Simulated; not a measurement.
# Property card for YNbN3

YNbN3:
Space group Pm-3m (No. 221); a = 4.0109 Å, b = 4.0109 Å, c = 4.0109 Å, α = 90.00°, β = 90.00°, γ = 90.00°

| atom | site | symmetry | x | y | z |
|---|---|---|---|---|---|
| Y | 1a | m-3m | 0.0000 | 0.0000 | 0.0000 |
| Nb | 1b | m-3m | 0.5000 | 0.5000 | 0.5000 |
| N | 3c | 4/mm.m | 0.0000 | 0.5000 | 0.5000 |

Space group Pm-3m (No. 221), cubic perovskite; conventional cell a = b = c = 4.011 Å, α = β = γ = 90.00°.

Method: DFT-PBEsol with PAW potentials. Geometry: relaxed at this level of theory. Other levels are named where they apply.

Cell and energy:

```json
{
  "volume_per_atom": "12.90 Å³",
  "density": "5.76 g/cm³",
  "Formation energy from the elements (no fitted shifts)": "-0.82 eV/atom"
}
```

Electronic structure:

```json
{
 "electronic_character": "metallic (no gap)",
 "Density of states at the Fermi level": "0.53 states/eV per atom (mean over ±0.08 eV)",
 "Gap with spin–orbit coupling": "none (metallic)"
}
```

Magnetism:

```json
{
 "magnetic_order": "non-magnetic (starting moments vanished)"
}
```

Mechanics:

```json
{
  "Bulk modulus (Birch–Murnaghan fit)": "207 GPa",
  "Pressure derivative B′": "4.1",
  "Elastic constants (relaxed ions, GPa)": "C11 = 431, C12 = 99.0, C44 = 55.2",
  "mechanical_stability": "stable (all eigenvalues of C positive)",
  "hill_bulk_and_shear_moduli": "210 and 87.5 GPa",
  "Young's modulus": "230 GPa",
  "Poisson's ratio": "0.32",
  "debye_temperature_from_the_elastic_constants": "554 K"
}
```

Phonons:

```json
{
 "highest_zone_centre_frequency": "693 cm^-1",
 "zone_centre_stability": "unstable, softest mode 305i cm⁻¹"
}
```

The start of the workflow was typed in or built on a structure type; neither database checked (COD, Materials Project) lists it. Its standing as an ambient phase is unchecked. Symmetry was held in the PBEsol relaxation. The workflow began spin-polarised and lost its moments. As this level gives no gap, shear constants depend on the k-mesh and smearing (Fermi–Dirac, 0.1 eV here). As this level gives no gap, phonon frequencies hold no LO–TO term and depend on the k-mesh and smearing (Fermi–Dirac, 0.1 eV here). The references are the lowest solids computed at this level, not always the standard phases (solids in place of the gases). Spin–orbit coupling is left out wherever it is not named.

Potentials: the earlier of the program's two PAW sets. The files were generated under PBE; for other functionals the program regenerates the frozen cores, and for LDA and PBEsol the local potential too.
